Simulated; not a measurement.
Given:

BeI$_{2}$:
```
CELL_PARAMETERS angstrom
     -3.50700     6.32772     3.06414
      3.50700    -6.32772     3.06414
      3.50700     6.32772    -3.06414
ATOMIC_POSITIONS crystal
  Be 0.25000 0.25000 0.00000
  Be 0.75000 0.75000 0.00000
  I  0.60509 0.31006 0.91515
  I  0.39491 0.68994 0.08485
  I  0.89491 0.81006 0.70498
  I  0.10509 0.18994 0.29502
```

This is the PBE-relaxed structure.

Q: All from DFT-PBE with PAW potentials, unless another level is named. Estimate the hole effective mass.

A: 1.3, 3.8, 29 mₑ (principal values).

Q: Next, the band gap?

A: 4.20 eV (indirect).

Q: Predict the smallest direct gap on the standard path.

A: 4.43 eV.

Space group Ibam. The first step of the workflow began from a Materials Project structure, measured or hypothetical; the Crystallography Open Database files this formula in space group No. 72, but the cells were not matched. Whether it is the stable phase at ambient conditions was not checked. The cell was relaxed with PBE under the symmetry of its start; its stability against distortions is not shown here. The volume lies over 15 % above that of the usual cell of this phase: another minimum, or an error of the functional. A crystal of weakly bound chains computed without a dispersion correction: the cell and the soft elastic constants depend strongly on that. Scalar-relativistic: spin–orbit coupling is off unless named, which matters more the heavier the elements.

Potentials: the later of the program's two PAW sets.
